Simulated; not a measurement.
The cell whose phonons are given is a generated cell of Te: the first start was made by placing the elements on the sites of a structure type, and the end was not matched to a known phase here, so it may be hypothetical. Known forms of Te include space group No. 152.

Phonons of a relaxed structure of Te by density-functional perturbation theory (low response-accuracy setting, no LO–TO term) at Γ and zone-boundary points with q components 0 or ½ of the primitive reciprocal vectors. These are PBE (plane waves to 420 eV, PAW, scalar-relativistic) values and carry that method's errors. Γ-centred k-mesh 14×14×12, Fermi–Dirac smearing 0.05 eV. The values are rounded to 5 cm⁻¹; in metals and narrow-gap cells they move by 10 % and more with mesh and smearing.

```yaml
crystal:
  lattice:
    - [2.02873, -4.35703, 0.00000]
    - [2.02873, 4.35703, 0.00000]
    - [0.00000, 0.00000, 4.17979]
  atoms:
    - { symbol: Te, position: [0.69956, 0.30044, 0.75000] }
    - { symbol: Te, position: [0.30044, 0.69956, 0.25000] }
```

Space group Cmcm (No. 63).

| q | wavenumbers (cm⁻¹; i marks imaginary) |
|---|---|
| Γ | 70i, 0 (×3), 75, 105 |
| S (½, 0, 0) | 35, 40, 75, 80, 125 (×2) |
| Y (½, ½, 0) | 65i, 15, 25 (×2), 35, 95 |
| Z (0, 0, ½) | 40 (×2), 80 (×2), 125 (×2) |

### Question
What do these wavenumbers say about the structure?

### Answer
It is dynamically unstable: imaginary modes at Γ (70i cm⁻¹), Y (½, ½, 0) (65i cm⁻¹).

### Question
The atoms are displaced along the most unstable mode at Γ (largest move 0.15 Å) and cell and atoms are relaxed. What results?

### Answer
The pattern moves Te by 1.00 (largest amplitude of each element, relative to the largest of all) and lowers the symmetry to P2₁/m (No. 11) in a cell of 2 atoms. On relaxation it ends in P2₁/m (No. 11), which lies only slightly lower in energy than the parent (a few meV per atom); volume +0.1 %.

Space group P2₁/m (No. 11); a = 4.071 Å, b = 4.188 Å, c = 4.790 Å, α = 90.00°, β = 115.10°, γ = 90.00°

| atom | site | symmetry | x | y | z |
|---|---|---|---|---|---|
| Te | 2e | m | 0.2848 | 0.2500 | 0.6015 |

No spin polarisation in the result.
